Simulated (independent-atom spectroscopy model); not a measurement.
Model calculation of the specular X-ray reflectivity by Parratt recursion with Névot-Croce roughness and Henke factors; no beam divergence or background; θ is the grazing angle of incidence, not 2θ. Photon energy 8047.8 eV (λ = 1.5406 Å).

Q: A film of MoS₂ lies on GaN (density 6.15 g/cm³, roughness 0.18 nm). What thickness, density and surface roughness give this curve?

| θ (°) | log₁₀ R |
| --- | --- |
| 0.1 | -0.01 |
| 0.15 | -0.02 |
| 0.2 | -0.04 |
| 0.25 | -0.05 |
| 0.3 | -0.10 |
| 0.35 | -0.96 |
| 0.4 | -1.50 |
| 0.45 | -1.60 |
| 0.5 | -1.71 |
| 0.55 | -1.89 |
| 0.6 | -2.10 |
| 0.65 | -2.36 |
| 0.7 | -2.63 |
| 0.75 | -2.83 |
| 0.8 | -2.93 |
| 0.85 | -2.95 |
| 0.9 | -2.96 |
| 0.95 | -3.01 |
| 1 | -3.11 |
| 1.05 | -3.25 |
| 1.1 | -3.43 |
| 1.15 | -3.62 |
| 1.2 | -3.76 |
| 1.25 | -3.81 |
| 1.3 | -3.79 |
| 1.35 | -3.77 |
| 1.4 | -3.79 |
| 1.45 | -3.85 |
| 1.5 | -3.96 |
| 1.55 | -4.11 |
| 1.6 | -4.28 |
| 1.65 | -4.42 |
| 1.7 | -4.47 |
| 1.75 | -4.44 |
| 1.8 | -4.40 |
| 1.85 | -4.38 |
| 1.9 | -4.42 |
| 1.95 | -4.50 |
| 2 | -4.64 |
| 2.05 | -4.80 |
| 2.1 | -4.96 |
| 2.15 | -5.03 |
| 2.2 | -5.01 |
| 2.25 | -4.94 |
| 2.3 | -4.90 |
| 2.35 | -4.91 |
| 2.4 | -4.98 |
| 2.45 | -5.09 |
| 2.5 | -5.25 |
| 2.55 | -5.43 |

A: The curve was made with thickness 9.35 nm, density 5.01 g/cm³ and roughness 0.28 nm. In a fit the fringe spacing fixes the thickness, the fringe contrast the density (the film is lighter than the substrate, whose critical angle can dominate), and the decay at high angle the roughness. Three successive clear minima on this grid, from 1.25° to 2.15°, give λ/(2Δsin θ) ≈ 9.8 nm without a refraction correction.
